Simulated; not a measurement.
Calculated 139La NMR of the central transition for SrCaLaBiO₆

Cell: a computed structure from the Materials Project (it need not be an observed phase), taken as it stands.

Space group P-4n2 (No. 118); a = 5.9771, c = 8.6366 Å.

```
site  Wyckoff  site symmetry       x       y       z
  Sr       2d           2.22  0.5000  0.0000  0.2500
  Ca       2b           -4..  0.0000  0.0000  0.5000
  La       2c           2.22  0.0000  0.5000  0.2500
  Bi       2a           -4..  0.0000  0.0000  0.0000
  O9       4e            2..  0.0000  0.0000  0.2436
 O13       8i              1  0.3200  0.1570  0.9866
```

One atom of each set is listed.

The numbers come from a DFT calculation (r2SCAN, plane waves and PAW, scalar-relativistic, 500 eV cutoff, Γ-centred 4×4×3 k-points, Fermi–Dirac smearing 0.02 eV).

139La has I = 7/2 and Q = 206.0 mb (Pyykkö 2018); at 28.2 T its Larmor frequency is ν₀ = 170.9 MHz (from the bare nuclear moment; shielding lowers the observed one by a per cent or two). Only the quadrupole interaction is simulated: positions count from each site's isotropic chemical shift, and shift anisotropy, dipolar and J coupling are left out.

Simulated pattern of one La site (static powder, Gaussian broadening 200 kHz):

offset (kHz), height and a bar:
```
  -2504.3          0 
  -2379.5          6 ##
  -2254.6         24 #######
  -2129.7         35 ###########
  -2004.9         38 ###########
  -1880.0         39 ############
  -1755.1         41 ############
  -1630.3         43 #############
  -1505.4         45 #############
  -1380.5         47 ##############
  -1255.7         50 ###############
  -1130.8         53 ################
  -1005.9         56 #################
   -881.1         61 ##################
   -756.2         67 ####################
   -631.3         76 #######################
   -506.5         92 ############################
   -381.6        100 ##############################
   -256.7         90 ###########################
   -131.8         84 #########################
     -7.0         83 #########################
    117.9         84 #########################
    242.8         90 ###########################
    367.6         93 ############################
    492.5         64 ###################
    617.4         44 #############
    742.2         38 ###########
    867.1         35 ###########
    992.0         32 ##########
   1116.8         21 ######
   1241.7          5 ##
   1366.6          0
```

Task: Which |C_Q| and η does the pattern imply?

Result: The pattern spans 3445 kHz before broadening and its centre of gravity is at -471 kHz, which fixes P_Q; the places of the horns and steps fix η. That gives P_Q = 178 MHz, |C_Q| = 165 MHz and η = 0.69. The sign of C_Q can't be read from the pattern.

At this cell the principal stresses reach 5 GPa in size with r2SCAN, which can matter for small gradients. The largest force is 0.5 eV/Å, so the atoms aren't at the calculated equilibrium and relaxing them would move these values. Without spin–orbit coupling (the program notes it for La) the gradients can shift by some per cent, and by up to a factor of two, as the program warns.

The run behind this (20 atoms in its input) took 2.3 min (wall time) on 2 threads of Arm Neoverse N1, with a peak memory of 1.3 GiB. Command: `dft run input.yaml --threads 2 --pin off --max-ram 5120MiB --backend cpu --events-out ev --progress --plain --runs-dir out`. The host was shared with other jobs. The program was a development build.
